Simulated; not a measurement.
CaSi$_{3}$Pt:
```xyz
5
Lattice="-2.1288 2.1288 4.9366 2.1288 -2.1288 4.9366 2.1288 2.1288 -4.9366" Properties=species:S:1:pos:R:3 pbc="T T T"
Ca     0.0000     0.0000     0.0211
Si     0.0000     0.0000     3.9676
Si     2.1288     0.0000     2.5838
Si     0.0000     2.1288     2.5838
Pt     0.0000     0.0000     6.3587
```

Relaxed with PBE. Special points in fractions of this cell's reciprocal vectors: Γ (0.000, 0.000, 0.000); X (0.000, 0.000, 0.500); P (0.250, 0.250, 0.250); N (0.000, 0.500, 0.000); M (0.500, 0.500, -0.500); S (0.296, 0.704, -0.296); S0 (-0.296, 0.296, 0.296); R (-0.093, 0.093, 0.500); G (0.500, 0.500, -0.093).

### Question
List the band energies nearest the Fermi level at these points for PBE with spin–orbit coupling in a plane-wave PAW code.

### Answer
In eV from the Fermi level; about four levels below and three above (degenerate sets whole), none deeper than 8.9 eV; points with the same levels are listed once.

```tsv
k	below	above
Γ	-1.95 -1.95 -0.02 -0.02	0.27 0.27 0.44 0.44
X	-2.38 -2.38 -2.14 -2.14	1.91 1.91 3.17 3.17
P	-2.52 -2.52 -2.39 -2.39	1.35 1.35 3.48 3.48
N	-1.28 -1.28 -0.43 -0.43	0.01 0.01 1.95 1.95
M	-2.26 -2.26 -0.85 -0.85	1.52 1.52 1.76 1.76
S	-1.60 -1.53 -0.34 -0.04	0.37 0.51 1.72
R	-2.15 -1.86 -1.79 -1.64	1.79 1.85 3.14 3.14
```

Space group I4mm. The first step of the workflow began from a Materials Project structure, measured or hypothetical; the Crystallography Open Database copy checked does not list it. Whether it is the stable phase at ambient conditions was not checked. Symmetry was held in the PBE relaxation; of distortions, only those at the zone centre were tested. No spin polarisation was allowed.

Potentials: the later of the program's two PAW sets.
